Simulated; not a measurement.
PtC:
```xyz
2
Lattice="2.9808 0.0000 0.0000 -1.4904 2.5815 0.0000 0.0000 0.0000 2.8471" Properties=species:S:1:pos:R:3 pbc="T T T"
Pt     0.0000     0.0000     0.0000
C      0.0000     1.7210     1.4236
```

Relaxed with PBEsol. Special points in fractions of this cell's reciprocal vectors: Γ (0.000, 0.000, 0.000); M (0.500, 0.000, 0.000); K (0.333, 0.333, 0.000); A (0.000, 0.000, 0.500); L (0.500, 0.000, 0.500); H (0.333, 0.333, 0.500).

Task: List the band energies nearest the Fermi level at these points for PBEsol (plane waves, PAW).

Result: In eV from the Fermi level; about four levels below and three above (degenerate sets whole), none deeper than 8.9 eV; … stands for higher levels left out; points with the same levels are listed once.

| k | below | above |
|---|---|---|
| Γ | -5.83 -5.83 -2.56 -2.56 -1.06 | 2.46 2.46 … |
| M | -2.96 -2.82 -0.76 -0.70 | 3.37 … |
| K | -3.72 -2.56 -2.14 -1.46 | 4.29 … |
| A | -5.15 -5.15 -4.37 -4.37 -1.09 | 1.88 1.88 … |
| L | -5.80 -2.35 -1.76 -1.10 | 1.64 4.19 … |
| H | -7.28 -4.02 -3.59 -1.49 | 0.53 1.67 4.39 |

Space group P-6m2. The start of the workflow was typed in or built on a structure type; neither database checked (COD, Materials Project) lists it. Whether it is the stable phase at ambient conditions was not checked. The PBEsol relaxation kept the symmetry of its start. At this level the phase is dynamically unstable (imaginary phonons). No spin polarisation was allowed. Its formation energy is positive at this level, so the cell may be metastable or incomplete. Scalar-relativistic: spin–orbit coupling is off unless named, which matters more the heavier the elements.

Potentials: the earlier of the program's two PAW sets. The files were generated under PBE; for other functionals the program regenerates the frozen cores, and for LDA and PBEsol the local potential too.
